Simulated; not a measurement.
BaO:
```xyz
2
Lattice="0.0000 2.7720 2.7720 2.7720 0.0000 2.7720 2.7720 2.7720 0.0000" Properties=species:S:1:pos:R:3 pbc="T T T"
Ba     0.0000     0.0000     0.0000
O      2.7720     2.7720     2.7720
```

x, y and z are the axes in which the lattice vectors are written.

### Question
Give the high-frequency dielectric tensor and the Born effective charge tensors of the independent atoms from DFPT, plane-wave PAW r²SCAN.

### Answer

ε∞:
```
3.88  0.00  0.00
0.00  3.88  0.00
0.00  0.00  3.88
```
Z* of atom 1 (Ba), rows: field, columns: displacement, in e:
```
2.71  0.00  0.00
0.00  2.71  0.00
0.00  0.00  2.71
```
Z* of atom 2 (O), rows: field, columns: displacement, in e:
```
-2.71   0.00   0.00
 0.00  -2.71   0.00
 0.00   0.00  -2.71
```

Static charges for comparison (Bader): Ba1 +1.48, O2 -1.48 e. Born charges measure polarisation by displacement and can exceed these by far.

Space group Fm-3m (rock salt). The cell was relaxed with r²SCAN under the symmetry of its start; phonons on a q-mesh show no instability. Spin–orbit coupling is left out wherever it is not named.

Potentials: the later of the program's two PAW sets.
